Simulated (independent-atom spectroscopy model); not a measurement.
**X-ray reflectivity of InSb / Au / CeO₂ / BN / Si**

Model calculation of the specular X-ray reflectivity by Parratt recursion with Névot-Croce roughness and Henke factors; no beam divergence or background; θ is the grazing angle of incidence, not 2θ. Photon energy 10000 eV; layers from the top.

```
layer  density (g/cm³)  thickness (nm)  roughness of its top (nm)
 InSb             5.71            25.9                       0.62
   Au            19.11            25.3                       0.22
 CeO₂             6.29            3.83                       0.68
   BN             2.09            2.02                       0.43
   Si             2.33       substrate                       0.35
```

(θ (°), log₁₀ R): (0.060, -0.02), (0.070, -0.02), (0.080, -0.02), (0.090, -0.02), (0.100, -0.03), (0.110, -0.03), (0.120, -0.03), (0.130, -0.04), (0.140, -0.04), (0.150, -0.05), (0.160, -0.05), (0.170, -0.06), (0.180, -0.06), (0.190, -0.07), (0.200, -0.08), (0.210, -0.09), (0.220, -0.11), (0.230, -0.12), (0.240, -0.15), (0.250, -0.20), (0.260, -0.30), (0.270, -0.57), (0.280, -1.68), (0.290, -0.89), (0.300, -0.45), (0.310, -0.36), (0.320, -0.39), (0.330, -0.50), (0.340, -0.68), (0.350, -0.79), (0.360, -0.64), (0.370, -0.48), (0.380, -0.39), (0.390, -0.37), (0.400, -0.39), (0.410, -0.46), (0.420, -0.57), (0.430, -0.70), (0.440, -0.81), (0.450, -0.89), (0.460, -0.96), (0.470, -0.93), (0.480, -0.88), (0.490, -0.94), (0.500, -1.12), (0.510, -1.40), (0.520, -1.67), (0.530, -1.80), (0.540, -1.85), (0.550, -1.81), (0.560, -1.69), (0.570, -1.58), (0.580, -1.55), (0.590, -1.61), (0.600, -1.74), (0.610, -1.86), (0.620, -1.89), (0.630, -1.88), (0.640, -1.90), (0.650, -1.99)

The reflectivity stays below one half from 0.26° on. Away from its ends the grid shows 4 minima deeper than 0.02 in log₁₀ R, and log₁₀ R is -2.0 at 0.65°.
